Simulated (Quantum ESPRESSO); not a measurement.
```xyz
3
Lattice="3.1592 0.0000 0.0000 -1.5796 2.7359 0.0000 0.0000 0.0000 16.1000" Properties=species:S:1:pos:R:3 pbc="T T T"
S      0.0000     1.8239    -1.5766
S      0.0000     1.8239     1.5766
W      1.5796     0.9120     0.0000
```

The layer was cut from Materials Project entry mp-224 and relaxed with PBE+D3(BJ) in a cell 16.1 Å high, with the Coulomb interaction truncated along z.

### Question
What does PBE (pw.x of Quantum ESPRESSO, ONCV potentials, no spin-orbit coupling) give for the electronic structure near the Fermi level?

### Answer
The PBE gap is direct, 1.92 eV at K. The valence-band maximum lies 5.67 eV below the vacuum level. Spin-orbit coupling is left out, which matters for elements this heavy: edges can move by tenths of an eV.
